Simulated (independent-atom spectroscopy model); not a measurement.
Calculated thin-foil intensities (RBEB ionisation, xraylib yields and rates) for an ideal detector. Only a fixed set of main lines is modelled (Kα, Kβ; from Sc Lℓ, Lη, Lα, Lβ1-4,6,15, Lγ1-3; from Gd Mα and Mβ, which are rough), and Siegbahn partners within 80 eV are merged at their weighted mean. Lines under 0.5 % are left out. Conditions: 300 keV beam, spectrum up to 20 keV.

Problem. Which composition gives this spectrum?

| energy (keV) | relative intensity |
| --- | --- |
| 0.743 | 6.1 |
| 0.760 | 1.6 |
| 0.851 | 82.4 |
| 0.868 | 22.7 |
| 0.940 | 4.4 |
| 1.902 | 3.8 |
| 1.996 | 1.1 |
| 2.010 | 82.2 |
| 2.136 | 3.7 |
| 2.166 | 100.0 |
| 2.257 | 35.9 |
| 2.312 | 0.64 |
| 2.329 | 8.2 |
| 2.367 | 2.4 |
| 2.462 | 0.89 |
| 2.664 | 1.2 |
| 7.472 | 93.3 |
| 8.265 | 12.7 |
| 16.521 | 17.8 |
| 16.615 | 33.9 |
| 18.617 | 8.6 |
| 18.952 | 1.3 |

In this model the signal per atom, relative to the largest, is 0.933 for the peak at 7.472, 1.00 for the peak at 2.166, 0.822 for the peak at 2.010.

A. Nb₄NiP
B. NbNi₃P₂
C. Nb₅Ni₄P₄
D. NbNiP

Solution. D. Assignments: 0.743 Ni Lℓ, 0.760 Ni Lη, 0.851 Ni Lα1,2, 0.868 Ni Lβ1, 0.940 Ni Lβ3,4, 1.902 Nb Lℓ, 1.996 Nb Lη, 2.010 P Kα1,2, 2.136 P Kβ1,3, 2.166 Nb Lα1,2, 2.257 Nb Lβ1, 2.312 Nb Lβ6, 2.329 Nb Lβ3,4, 2.367 Nb Lβ2,15, 2.462 Nb Lγ1, 2.664 Nb Lγ2,3, 7.472 Ni Kα1,2, 8.265 Ni Kβ1,3, 16.521 Nb Kα2, 16.615 Nb Kα1, 18.617 Nb Kβ1,3, 18.952 Nb Kβ2. Intensity over signal per atom gives Ni 93.3/0.933 ≈ 100, Nb 100.0/1.00 ≈ 100, P 82.2/0.822 ≈ 100, in the ratio 1 : 1 : 1.
